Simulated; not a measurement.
GaN (wurtzite, P6_3mc) at seven volumes, PBEsol in a plane-wave PAW code, shape and atoms relaxed at each. One row is withheld.

```tsv
V (Å³/atom)	P (GPa)	gap on the k-mesh (eV)
10.350	21.78	2.50
10.691	13.32	2.28
11.032	6.12	2.08
11.373	-0.01	1.88
11.715	?	?
12.056	-9.65	1.49
12.397	-13.41	1.31
```

Problem. Fit the shown pressures and predict the withheld one.

Solution. P = (3/2)B₀(x^(7/2) − x^(5/2))[1 + (3/4)(B′ − 4)(x − 1)] with x = (V₀/V)^(2/3). Least squares on the six rows gives V₀ = 11.373 Å³/atom, B₀ = 188 GPa, B′ = 4.38. At V = 11.715, x = 0.9804 and P = -5.22 GPa. The run itself gave -5.22 GPa.

Problem. Do the same for the gap.

Solution. A parabola in y = ln(V/V₀) gives E_g = 1.88 + (-6.6)y + (0)y² eV; at y = 0.0296 that is 1.68 eV. The run gave 1.68 eV.

The cell was relaxed with PBEsol under the symmetry of its start. Spin–orbit coupling is left out wherever it is not named.

Potentials: the earlier of the program's two PAW sets. The files were generated under PBE; for other functionals the program regenerates the frozen cores, and for LDA and PBEsol the local potential too.
